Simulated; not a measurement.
A run. Input:

Input:
```yaml
crystal:
  lattice:
    - [3.8211787105, 0.0, 0.0]
    - [-1.9105893552, 3.3092378357, 0.0]
    - [0.0, 0.0, 8.6324558901]
  atoms:
    - { symbol: Al, position: [0.5, 0.0, 0.5] }
    - { symbol: Al, position: [0.0, 0.5, 0.1666666667] }
    - { symbol: Al, position: [0.5, 0.5, 0.8333333333] }
    - { symbol: P, position: [0.5, 0.0, 0.0] }
    - { symbol: P, position: [0.0, 0.5, 0.6666666667] }
    - { symbol: P, position: [0.5, 0.5, 0.3333333333] }
kpoints:
  mp_grid: { grid: [8, 8, 4] }
  band_path:
    path:
      - [[0.0, 0.0, 0.0], [0.5, 0.0, 0.0], [0.3333333333, 0.3333333333, 0.0], [0.0, 0.0, 0.0], [0.0, 0.0, 0.5], [0.5, 0.0, 0.5], [0.3333333333, 0.3333333333, 0.5], [0.0, 0.0, 0.5]]  # Γ-M-K-Γ-A-L-H-A
      - [[0.5, 0.0, 0.5], [0.5, 0.0, 0.0]]  # L-M
      - [[0.3333333333, 0.3333333333, 0.5], [0.3333333333, 0.3333333333, 0.0]]  # H-K
      - [VBM, CBM]
    npoints: 12
basis: { xc_grid: 2 }
hamiltonian:
  xc: pbesol
  pseudopotentials: { kind: paw }
scf:
  n_extra_bands: 12
  convergence: { dr2_threshold: 0.0000000001 }
  occupations: { method: fixed }
checkpoint: { write: static.run }
output:
  forces: true
  stress: true
  eigenvalues: true
  cutoff_correction: 700 eV
  dos:
    e_range: [-15.0, 12.0]
    de: 0.05
    nscf_kmesh: { grid: [13, 13, 5] }
    projected: { site_lists: { cell: [Al, P] } }
```

Output (shortened):

```
Pseudopotential: Al, paw, valence charge 3
Pseudopotential: P, paw, valence charge 5
Functional definition: PBEsol
Crystal: 6 atoms, lattice volume = 109.159 Å³
Basis set: ecut = 420 eV, 2129 PW (Γ), exchange–correlation on 54×54×120 points (8 copies of the dense FFT grid, shifted against one another)
Bands: 24, of which v1, the nominal top of the filled ones, is band 12 counted from 1 (11 counted from 0)
Symmetry: 12 space group operations
Space group: P6222 (ITA 180), of the structure as read, at distance tolerance 4.8e-5 Å
k-points: 30 of 256 (time reversal used)
SCF iter   1: F=—  HF=-3796.189345 eV  |F-HF|=—  |Δ(HF+E_count)|=         —  Δρ=3.30e-3  dr2=1.90e-2  ethr=1.77e-3  ⟨swp⟩=5.3  Hψ=3467  notcnv=0  defer=280
preconditioner: auto → Resta (q_TF=auto, 2.120 Å⁻¹)
SCF iter   2: F=—  HF=-3796.183776 eV  |F-HF|=—  |Δ(HF+E_count)|=   5.57e-3  Δρ=1.44e-3  dr2=3.13e-3  ethr=7.92e-5  ⟨swp⟩=2.6  Hψ=1217  notcnv=0  defer=294
SCF iter   3: F=—  HF=-3796.183265 eV  |F-HF|=—  |Δ(HF+E_count)|=   5.10e-4  Δρ=3.06e-4  dr2=6.91e-5  ethr=1.30e-5  ⟨swp⟩=2.6  Hψ=943  notcnv=0  defer=299
SCF iter   4: F=—  HF=-3796.183264 eV  |F-HF|=—  |Δ(HF+E_count)|=   1.18e-6  Δρ=5.27e-5  dr2=5.11e-6  ethr=2.88e-7  ⟨swp⟩=2.5  Hψ=936  notcnv=0  defer=293
SCF iter   5: F=—  HF=-3796.183264 eV  |F-HF|=—  |Δ(HF+E_count)|=   1.23e-7  Δρ=8.49e-6  dr2=8.32e-8  ethr=2.13e-8  ⟨swp⟩=2.1  Hψ=874  notcnv=0  defer=283
SCF iter   6: F=—  HF=-3796.183263 eV  |F-HF|=—  |Δ(HF+E_count)|=   1.54e-6  Δρ=7.48e-7  dr2=5.16e-10  ethr=3.47e-10  ⟨swp⟩=2.4  Hψ=956  notcnv=0  defer=284
SCF iter   7: F=-3796.183263 eV  HF=-3796.183263 eV  |F-HF|=9.09e-13  |Δ(HF+E_count)|=  2.60e-10  Δρ=5.96e-8  dr2=3.26e-12  ethr=1.00e-12  ⟨swp⟩=15.8  Hψ=5975  notcnv=0
SCF 1 converged in 7 iterations: F = -3796.183263 eV  dr2 = 3.26e-12
NSCF: frozen V_eff on 28 k-points
NSCF: frozen V_eff on 28 k-points
NSCF: frozen V_eff on 28 k-points
NSCF: frozen V_eff on 26 k-points
NSCF: frozen V_eff on 8 k-points
NSCF: frozen V_eff on 16 k-points
NSCF: frozen V_eff on 14 k-points
NSCF: frozen V_eff on 13 k-points
NSCF: frozen V_eff on 7 k-points
NSCF: frozen V_eff on 124 k-points
NSCF: frozen V_eff on 63 k-points
SCF converged after 7 iterations
Free energy (F): -3796.183263 eV
Harris-Foulkes:  -3796.183263 eV  (|F-HF|=9.09e-13)
Internal energy: -3796.183263 eV  (E = F + TS)
E sigma→0 (E₀):  -3796.183263 eV
Estimated correction to a cutoff of 700 eV: -0.003115 eV
Fermi energy:    6.775959 eV
--- Per-component energies (eV) ---
  E_band       = 41.319632
  E_kinetic    = 281.232299
  E_local      = -179.288942  (includes V_loc(G=0)·N_el)
  E_nonlocal   = 133.996429
  E_hartree    = 55.124917
  E_xc         = -302.190029
  E_vxc        = -270.863530  (∫ρ·V_xc dr)
  E_paw        = -3026.852242  (= ΣΔE_a)
  E_vpaw       = -34.006457  (= ΣTr[D̂ρ^β])
  E_aug_tail   = 0.000002  (compensation charges beyond the density's cutoff)
  E_ewald      = -758.401403
  E_core_change = 0.195705  (= ΣΔE_core)
  E_smearing   =  0.000000  (= −TS)
  E_closure    = 0.000000  (closes the sum)
  Σ components = -3796.183263   (vs F -3796.183263, Δ=0.00e0)
  [band-id]    e_kinetic+e_local+e_nonlocal+2·e_hartree+e_vxc+e_vpaw+e_augmentation_tail = 41.319636   (vs E_band 41.319632, Δ=3.24e-6)
--- Forces (eV/Å), atoms counted from 1 ---
  atom   1  Al     0.00000000     0.00000000     0.00000000
  atom   2  Al     0.00000000     0.00000000     0.00000000
  atom   3  Al     0.00000000     0.00000000     0.00000000
  atom   4  P      0.00000000     0.00000000     0.00000000
  atom   5  P      0.00000000     0.00000000     0.00000000
  atom   6  P      0.00000000     0.00000000     0.00000000
  max |Σ_I F_I| component: 6.01e-17 eV/Å
--- Stress (GPa, compression-positive) ---
        0.007208       0.000000       0.000000
        0.000000       0.007208       0.000000
        0.000000       0.000000       0.005299
  P = ⅓ Tr σ = 0.0066 GPa (0.066 kbar)
--- Band table (eV; the first three rows and the last of 30) ---
  k-point 0: bands = ["-5.8136", "-4.2287", "-4.2287", "1.8224", "1.8224", "4.4703", "5.6262", "5.6262", "6.4101", "6.4101", "6.7326", "6.7760", "8.8158", "8.8158", "8.9558", "11.1426", "11.1426", "11.2876", "11.2876", "11.6854", "13.1158", "13.1158", "13.2114", "13.2114"]
  k-point 1: bands = ["-5.7077", "-4.8881", "-3.5342", "0.6186", "3.2785", "4.5538", "5.1742", "6.0308", "6.1026", "6.3718", "6.4869", "6.6915", "8.6253", "9.1797", "9.3606", "10.6443", "10.9727", "11.7304", "11.8042", "11.9262", "12.0058", "12.3924", "12.4675", "13.5935"]
  k-point 2: bands = ["-5.3943", "-5.3943", "-3.1722", "0.0820", "4.7747", "4.7747", "4.7969", "4.7969", "6.2023", "6.3615", "6.5930", "6.5930", "8.5722", "9.5668", "9.5668", "10.4625", "11.1326", "11.2177", "11.6967", "11.6967", "12.4877", "12.4877", "13.0275", "13.0275"]
  k-point 29: bands = ["-3.5501", "-3.1143", "-2.9899", "0.1399", "1.0397", "2.0524", "2.7423", "2.7686", "2.8792", "3.5399", "4.6343", "5.5036", "9.1598", "9.8267", "10.2960", "10.6988", "10.9162", "10.9942", "12.4703", "12.7037", "13.5507", "14.0641", "14.3561", "15.0035"]
```

Cost: around 40 core-seconds (rough) on shared cores.

Space group P6_222. The start of the workflow was typed in or built on a structure type; neither database checked (COD, Materials Project) lists it. It is not the phase usual at ambient conditions (space group No. 216). The PBEsol relaxation kept the symmetry of its start; of distortions, only those at the zone centre were tested.

Potentials: the later of the program's two PAW sets.

The program is a plane-wave DFT code.
